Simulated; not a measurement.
Starting cell, hypothetical Pt (simple cubic):

```xyz
2
Lattice="5.1744 0.0000 0.0000 0.0000 2.5872 0.0000 0.0000 0.0000 2.5872" Properties=species:S:1:pos:R:3 pbc="T T T"
Pt     0.0000     0.0000     0.0000
Pt     2.5872     0.0000     0.0000
```

A phonon eigenvector at X = (0.5, 0.0, 0.0) is frozen into this cell: atom i moves by Q times the vector below, so Q is the largest atomic displacement, in Å. The cell is held. (q is in reciprocal vectors of the primitive cell; the cell shown is doubled to hold the pattern.)

| atom | x | y | z |
|---|---|---|---|
| Pt1 | 1.000 | 0.000 | 0.000 |
| Pt2 | -1.000 | 0.000 | 0.000 |

The numbers are results of PBEsol (plane waves to 420 eV, PAW, scalar-relativistic), not measurements. k mesh 9×18×18 (Γ-centred), Fermi-Dirac smearing 0.05 eV. E stands for the smeared free energy. Left out: 2 of 13 points, with atoms too close for the PAW data. With partly filled bands, energies and forces of such displacements shift with the k mesh and the smearing. Pt is run without spin polarisation. Pt was placed on the given prototype; in this space group it isn't among the measured cells at hand, so it is a hypothetical phase, unless it forms under other conditions; the measured ambient cells at hand have space group No. 225. Pt was relaxed with its symmetry unable to fall. Spin-orbit coupling is left out, though Pt is heavy. ΔE is measured from the undisplaced structure. The last digit holds for this mesh only.

| Q (Å) | ΔE (meV/cell) |
|---|---|
| -0.2333 | withheld |
| -0.1867 | 1100.7 |
| -0.1400 | 562.5 |
| -0.0933 | 233.1 |
| -0.0467 | 55.8 |
| 0.0000 | 0.0 |
| 0.0467 | 55.8 |
| 0.0933 | 233.1 |
| 0.1400 | 562.5 |
| 0.1867 | 1100.7 |
| 0.2333 | withheld |

Q: Fit an even polynomial form (powers 2, 4, 6) to the given rows and predict ΔE at Q = -0.2333.

A: Least squares on the 9 given rows: ΔE = (25300)·Q² + (165000)·Q⁴ + (432500)·Q⁶, in meV/cell with Q in Å; root-mean-square residual 0.09 meV/cell. At -0.2333 the fit gives 1935.6 meV/cell; the calculation gives 1947.6 meV/cell, so the extrapolation is off by -12.0 (-0.6 %). The quadratic term alone would give 1377.1 meV/cell.

(A displaced cell: forces are minus the slopes of the energy, force constants its curvatures, and phonons follow from these.)
